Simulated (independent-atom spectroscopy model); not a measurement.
## CeSi: microprobe k-ratios

Material: CeSi, density 5.718 g/cm³ (from a cell in the Crystallography Open Database). Simulated microprobe data: single-scattering Monte Carlo (8000 tracks, Dirac elastic cross sections, Joy-Luo stopping), k-ratios against notional pure-element standards, absorption on the way out, no fluorescence or Coster-Kronig feeding. H to Be give no line.

Input settings:

```yaml
task: "epma"
elements: ["Ce", "Si"]
counts: [1, 1]
density: 5.718   # g/cm^3
beam_energy: 15.0   # keV
take_off_angle: 40   # deg
```

Beam 15 keV at normal incidence, take-off angle 40°.

```csv
line,mass share (%),k-ratio,k / mass fraction,escaping fraction,mean depth (nm)
Ce Lα,83.3,0.783,0.94,0.94,250
Si Kα,16.7,0.114,0.68,0.50,310
```

Run: 0.74 s of CPU time on 1 thread of Intel(R) Xeon(R) Processor @ 2.60GHz (shared host), peak memory 0.87 GiB. The time includes the standards where they had not yet been cached.
